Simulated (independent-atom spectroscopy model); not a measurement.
Simulated for a thin foil from relativistic binary-encounter-Bethe cross sections with tabulated yields, Coster-Kronig feeding and branching; no absorption or detector response. Only a fixed set of main lines is modelled (Kα, Kβ; from Sc Lℓ, Lη, Lα, Lβ1-4,6,15, Lγ1-3; from Gd Mα and Mβ, which are rough), and Siegbahn partners within 80 eV are merged at their weighted mean. Lines under 0.5 % are left out. Conditions: 100 keV beam, spectrum up to 40 keV.

Q: Every element of the compound shows at least one peak. Which elements are present, and in what ratio?

```
energy (keV)  relative intensity
       0.525               100.0
       0.615                 8.8
       0.628                 2.3
       0.704                82.4
       0.718                23.5
       0.792                 4.7
       1.686                 1.1
       1.922                27.6
       1.996                11.8
       2.068                 1.7
       3.954                0.89
       4.465                23.2
       4.827                10.3
       4.897                 4.0
       5.157                 3.7
       5.531                 1.7
       5.804                0.92
       6.400                99.5
       7.058                13.4
      14.933                12.3
      16.734                 2.0
      31.817                 1.1
      32.194                 2.0
      36.353                0.58
```

In this model the signal per atom, relative to the largest, is 0.517 for the peak at 0.525, 0.901 for the peak at 6.400, 1.00 for the peak at 1.922, 0.839 for the peak at 4.465.

A: BaYFe₄O₇. Assignments: 0.525 O Kα1,2, 0.615 Fe Lℓ, 0.628 Fe Lη, 0.704 Fe Lα1,2, 0.718 Fe Lβ1, 0.792 Fe Lβ3,4, 1.686 Y Lℓ, 1.922 Y Lα1,2, 1.996 Y Lβ1, 2.068 Y Lβ3,4, 3.954 Ba Lℓ, 4.465 Ba Lα1,2, 4.827 Ba Lβ1, 4.897 Ba Lβ3,4, 5.157 Ba Lβ2,15, 5.531 Ba Lγ1, 5.804 Ba Lγ2,3, 6.400 Fe Kα1,2, 7.058 Fe Kβ1,3, 14.933 Y Kα1,2, 16.734 Y Kβ1,3, 31.817 Ba Kα2, 32.194 Ba Kα1, 36.353 Ba Kβ1,3. Intensity over signal per atom gives O 100.0/0.517 ≈ 190, Fe 99.5/0.901 ≈ 110, Y 27.6/1.00 ≈ 28, Ba 23.2/0.839 ≈ 28, in the ratio 7 : 4 : 1 : 1.
